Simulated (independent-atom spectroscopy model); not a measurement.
# ZrSeS: ion backscattering

Material: ZrSeS, density 4.423 g/cm³ (from a DFT-relaxed cell). Calculated for a thin film: kinematic factor at the mean atomic weight, Rutherford cross section in the laboratory frame with L'Ecuyer screening, area = atoms × cross section. Energy loss, isotope splitting and nuclear resonances are left out, resolution is ideal, and atoms about as light as the ion give no peak.

Conditions: 1 MeV ⁴He ions, scattering angle 170°.

```csv
energy (keV),assignment,relative intensity,kinematic factor,cross section (b/sr)
608,S,15.7,0.6076,1.30
818,Se,72.4,0.8176,5.99
840,Zr,100.0,0.8401,8.27
```

Task: How do the shares of the listed intensity compare with the atomic fractions?

Result: Zr: 53.2 % of the intensity, 33.3 % of the atoms; Se: 38.5 % of the intensity, 33.3 % of the atoms; S: 8.4 % of the intensity, 33.3 % of the atoms. The Rutherford cross section grows roughly as Z².
